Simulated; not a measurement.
A run. Input:

Input:
```yaml
crystal:
  lattice:
    - [4.374, 0.0, 0.0]
    - [0.0, 4.374, 0.0]
    - [0.0, 0.0, 4.374]
  atoms:
    - { symbol: Hf, position: [0.0, 0.5, 0.5] }
    - { symbol: Hf, position: [0.5, 0.0, 0.5] }
    - { symbol: Hf, position: [0.5, 0.5, 0.0] }
    - { symbol: C, position: [0.5, 0.0, 0.0] }
    - { symbol: C, position: [0.0, 0.5, 0.0] }
    - { symbol: C, position: [0.0, 0.0, 0.5] }
kpoints:
  mp_grid: { grid: [6, 6, 6] }
basis: { xc_grid: 2 }
hamiltonian:
  xc: pbesol
  pseudopotentials: { paw: { folder: ./paw }, kind: paw }
scf:
  occupations: { method: gaussian, width: 0.05 }
relax:
  f_tol: 0.02
  max_steps: 150
  cell: {}
output: { eigenvalues: true }
```

Output (shortened):

```
Pseudopotential: Hf, paw, valence charge 26
Pseudopotential: C, paw, valence charge 4
Functional definition: PBEsol
Crystal: 6 atoms, lattice volume = 83.683 Å³
Basis set: ecut = 420 eV, 1647 PW (Γ), exchange–correlation on 60×60×60 points (8 copies of the dense FFT grid, shifted against one another)
Bands: 54, of which v1, the nominal top of the filled ones, is band 45 counted from 1 (44 counted from 0)
Symmetry: 48 space group operations
Space group: Pm-3m (ITA 221), of the structure as read, at distance tolerance 4.4e-5 Å
k-points: 20 of 216
SCF 1 converged in 10 iterations: F = -47532.775846 eV  dr2 = 2.21e-8
relax step   1: F+E_penalty+E_count = -47532.77584597 eV  Δ(F+E_penalty+E_count) = +0.000e0 eV  max|allowed force component| = 0.0 eV/Å  Δτ_max = 0.0000 Å  P = +18.875 GPa  Ω = 83.683 Å³  (10 SCF iters, dr2 threshold 1.00e-7 eV, accepted)
Crystal: 6 atoms, lattice volume = 96.276 Å³
Basis set: ecut = 420 eV, 1863 PW (Γ), exchange–correlation on 60×60×60 points (8 copies of the dense FFT grid, shifted against one another)
SCF 2 converged in 8 iterations: F = -47533.123057 eV  dr2 = 6.33e-8
relax step   2: F+E_penalty+E_count = -47533.12305709 eV  Δ(F+E_penalty+E_count) = -3.472e-1 eV  max|allowed force component| = 0.0 eV/Å  Δτ_max = 0.0000 Å  P = -6.990 GPa  Ω = 96.276 Å³  energy of the carried Pulay correction = -1.421e-2 eV  (8 SCF iters, …
Crystal: 6 atoms, lattice volume = 92.515 Å³
Basis set: ecut = 420 eV, 1839 PW (Γ), exchange–correlation on 60×60×60 points (8 copies of the dense FFT grid, shifted against one another)
SCF 3 converged in 7 iterations: F = -47533.221696 eV  dr2 = 3.25e-9
relax step   3: F+E_penalty+E_count = -47533.22169604 eV  Δ(F+E_penalty+E_count) = -9.864e-2 eV  max|allowed force component| = 0.0 eV/Å  Δτ_max = 0.0000 Å  P = -0.879 GPa  Ω = 92.515 Å³  energy of the carried Pulay correction = -1.017e-2 eV  (7 SCF iters, …
Crystal: 6 atoms, lattice volume = 92.031 Å³
Basis set: ecut = 420 eV, 1791 PW (Γ), exchange–correlation on 60×60×60 points (8 copies of the dense FFT grid, shifted against one another)
SCF 4 converged in 5 iterations: F = -47533.223570 eV  dr2 = 1.92e-7
relax step   4: F+E_penalty+E_count = -47533.22356964 eV  Δ(F+E_penalty+E_count) = -1.874e-3 eV  max|allowed force component| = 0.0 eV/Å  Δτ_max = 0.0000 Å  P = -0.009 GPa  Ω = 92.031 Å³  energy of the carried Pulay correction = -9.644e-3 eV  (5 SCF iters, …
Crystal: 6 atoms, lattice volume = 92.031 Å³
Basis set: ecut = 420 eV, 1791 PW (Γ), exchange–correlation on 64×64×64 points (8 copies of the dense FFT grid, shifted against one another)
SCF 5 converged in 7 iterations: F = -47533.237357 eV  dr2 = 2.76e-12
relax step   5: F+E_penalty+E_count = -47533.23735711 eV  Δ(F+E_penalty+E_count) = -1.379e-2 eV  max|allowed force component| = 0.0 eV/Å  Δτ_max = 0.0000 Å  P = +0.157 GPa  Ω = 92.031 Å³  stress off target by 1.57e-1 GPa  SCF on the basis re-selected at this …
Crystal: 6 atoms, lattice volume = 92.118 Å³
SCF 6 converged in 5 iterations: F = -47533.237314 eV  dr2 = 9.05e-9
relax step   6: F+E_penalty+E_count = -47533.23731442 eV  Δ(F+E_penalty+E_count) = +4.269e-5 eV  max|allowed force component| = 0.0 eV/Å  Δτ_max = 0.0000 Å  P = +0.001 GPa  Ω = 92.118 Å³  energy of the carried Pulay correction = -8.534e-5 eV  (5 SCF iters, …
Crystal: 6 atoms, lattice volume = 92.118 Å³
SCF 7 converged in 4 iterations: F = -47533.237388 eV  dr2 = 5.00e-11
relax step   7: F+E_penalty+E_count = -47533.23738770 eV  Δ(F+E_penalty+E_count) = -7.328e-5 eV  max|allowed force component| = 0.0 eV/Å  Δτ_max = 0.0000 Å  P = +0.001 GPa  Ω = 92.118 Å³  stress off target by 1.07e-3 GPa  SCF on the basis re-selected at this …
SCF converged after 4 iterations
Stability not checked: this state was not tested for a lower state beside it, because too few of the mixer's solves of this state at the end of the SCF gave a …
Free energy (F): -47533.237388 eV
Harris-Foulkes:  -47533.237388 eV  (|F-HF|=1.46e-11)
Internal energy: -47533.229744 eV  (E = F + TS)
E sigma→0 (E₀):  -47533.233566 eV
Entropy (-TS):   -0.007643 eV (-1.274 meV/atom)
Fermi energy:    14.291796 eV
--- Per-component energies (eV) ---
  E_band       = -176.466708
  E_kinetic    = 1470.281795
  E_local      = -21423.373287  (includes V_loc(G=0)·N_el)
  E_nonlocal   = 274.718993
  E_hartree    = 10324.215144
  E_xc         = -929.848362
  E_vxc        = -931.871902  (∫ρ·V_xc dr)
  E_paw        = -23018.535819  (= ΣΔE_a)
  E_vpaw       = -214.652702  (= ΣTr[D̂ρ^β])
  E_aug_tail   = 0.000317  (compensation charges beyond the density's cutoff)
  E_ewald      = -14234.504994
  E_core_change = 3.816470  (= ΣΔE_core)
  E_smearing   = -0.007643  (= −TS)
  E_closure    = 0.000000  (closes the sum)
  Σ components = -47533.237388   (vs F -47533.237388, Δ=0.00e0)
--- Forces (eV/Å), atoms counted from 1 ---
  atom   1  Hf     0.00000000     0.00000000     0.00000000
  atom   2  Hf     0.00000000     0.00000000     0.00000000
  atom   3  Hf     0.00000000     0.00000000     0.00000000
  atom   4  C      0.00000000     0.00000000     0.00000000
  atom   5  C      0.00000000     0.00000000     0.00000000
  atom   6  C      0.00000000     0.00000000     0.00000000
  max |Σ_I F_I| component: 0.0 eV/Å
--- Stress (GPa, compression-positive) ---
        0.001074       0.000000       0.000000
        0.000000       0.001074       0.000000
        0.000000       0.000000       0.001074
  P = ⅓ Tr σ = 0.0011 GPa (0.011 kbar)
--- Band table (eV; the first three rows and the last of 20) ---
  k-point 0: bands = ["-46.8322", "-46.7741", "-46.7741", "-15.8373", "-15.8373", "-15.8373", "-15.4334", "-15.4334", "-15.4334", "-15.2982", "-15.2982", "-15.2982", "2.8324", "3.2147", "3.2147", "3.2147", "3.2393", "3.2394", "3.2394", "3.2394", "3.2411", …
  k-point 1: bands = ["-46.8288", "-46.7775", "-46.7741", "-15.8185", "-15.8185", "-15.8069", "-15.4400", "-15.4400", "-15.4372", "-15.3384", "-15.3114", "-15.3114", "2.9988", "3.2165", "3.2165", "3.2184", "3.2354", "3.2393", "3.2393", "3.2405", "3.2405", …
  k-point 2: bands = ["-46.8199", "-46.7864", "-46.7741", "-15.7748", "-15.7748", "-15.7221", "-15.4617", "-15.4617", "-15.4447", "-15.4424", "-15.3355", "-15.3355", "3.1651", "3.2211", "3.2211", "3.2237", "3.2238", "3.2372", "3.2372", "3.2403", "3.2403", …
  k-point 19: bands = ["-46.7934", "-46.7934", "-46.7934", "-16.0610", "-15.7594", "-15.7594", "-15.7594", "-15.4014", "-15.4014", "-15.2138", "-15.2138", "-15.2138", "3.1529", "3.1529", "3.1529", "3.1950", "3.2371", "3.2371", "3.2700", "3.2700", "3.2700", …
--- Relaxed structure (5 steps of the walk, 5 accepted, 2 SCFs on fresh bases) ---
  F+E_penalty+E_count = -47533.23738770 eV   max|allowed force component| = 0.0 eV/Å   (the final SCF, on the basis selected at the relaxed cell)
  cell:  # Å, volume = 92.1182 Å³
    - [4.516289752928447, 0.0, 0.0]
    - [0.0, 4.516289752928447, 0.0]
    - [0.0, 0.0, 4.516289752928447]
  atoms:
    - { symbol: Hf, position: [0.0, 0.49999999999999994, 0.49999999999999994] }
    - { symbol: Hf, position: [0.49999999999999994, -1.5566181671576947e-47, 0.49999999999999994] }
    - { symbol: Hf, position: [0.49999999999999994, 0.49999999999999994, 0.0] }
    - { symbol: C, position: [0.49999999999999994, 0.0, 0.0] }
    - { symbol: C, position: [0.0, 0.49999999999999994, 0.0] }
    - { symbol: C, position: [0.0, 0.0, 0.49999999999999994] }
```

Cost: very roughly 80 core-seconds on shared cores.

The start of the workflow was typed in or built on a structure type; neither database checked (COD, Materials Project) lists it. It is not the phase usual at ambient conditions (space group No. 225). The PBEsol relaxation kept the symmetry of its start; its stability against distortions is not shown here. The run is not spin-polarised. Its formation energy is positive at this level, so the cell may be metastable or incomplete. Spin–orbit coupling is left out wherever it is not named.

Potentials: the earlier of the program's two PAW sets. The files were generated under PBE; for other functionals the program regenerates the frozen cores, and for LDA and PBEsol the local potential too.

The program is a plane-wave DFT code.
